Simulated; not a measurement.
Fe3SiTe2: collinear spin orders tried at one geometry (relaxed with PBE), each a single point on a coarse k-mesh and not all checked for lower states; arrows give the direction of each atom's spin.

A (↑ ↑ ↑ 0 0 0 ↓ ↓ ↓ 0 0 0):
```yaml
crystal:
  lattice:
    - [3.96879, 0.00000, 0.00000]
    - [0.00000, 6.87415, 0.00000]
    - [0.00000, 0.00000, 37.00000]
  atoms:
    - { symbol: Fe, position: [0.00000, 0.00000, 0.53278] }
    - { symbol: Fe, position: [0.00000, 0.00000, 0.46722] }
    - { symbol: Fe, position: [0.50000, 0.16667, 0.50000] }
    - { symbol: Si, position: [0.00000, 0.33333, 0.50000] }
    - { symbol: Te, position: [0.50000, 0.16667, 0.56958] }
    - { symbol: Te, position: [0.50000, 0.16667, 0.43042] }
    - { symbol: Fe, position: [0.50000, 0.50000, 0.53278] }
    - { symbol: Fe, position: [0.50000, 0.50000, 0.46722] }
    - { symbol: Fe, position: [0.00000, 0.66667, 0.50000] }
    - { symbol: Si, position: [0.50000, 0.83333, 0.50000] }
    - { symbol: Te, position: [0.00000, 0.66667, 0.56958] }
    - { symbol: Te, position: [0.00000, 0.66667, 0.43042] }
```

B (↑ ↑ ↑ 0 0 0):
```yaml
crystal:
  lattice:
    - [3.96879, 0.00000, 0.00000]
    - [-1.98440, 3.43708, 0.00000]
    - [0.00000, 0.00000, 37.00000]
  atoms:
    - { symbol: Fe, position: [0.00000, 0.00000, 0.53278] }
    - { symbol: Fe, position: [0.00000, 0.00000, 0.46722] }
    - { symbol: Fe, position: [0.33333, 0.66667, 0.50000] }
    - { symbol: Si, position: [0.66667, 0.33333, 0.50000] }
    - { symbol: Te, position: [0.33333, 0.66667, 0.56958] }
    - { symbol: Te, position: [0.33333, 0.66667, 0.43042] }
```

Q: Order them by energy (lowest first) at the level plane-wave PAW PBE.

A: B (0 meV/atom), A (31 meV/atom)

Space group P-6m2 (Fe3GeTe2-type). The layer was typed in or built on a layer type; whether it exists free-standing was not checked. The cell was relaxed with PBE under the symmetry of its start; whether a distortion lowers the energy is not shown. The runs shown start from the spins given; the last run of the workflow is ferromagnetic, chosen from 2 collinear starts compared on coarse meshes (ties went to the first, and starts can fall back to one state), not a proven ground state. No Hubbard U is applied. Spin–orbit coupling is left out wherever it is not named.

Potentials: the later of the program's two PAW sets.
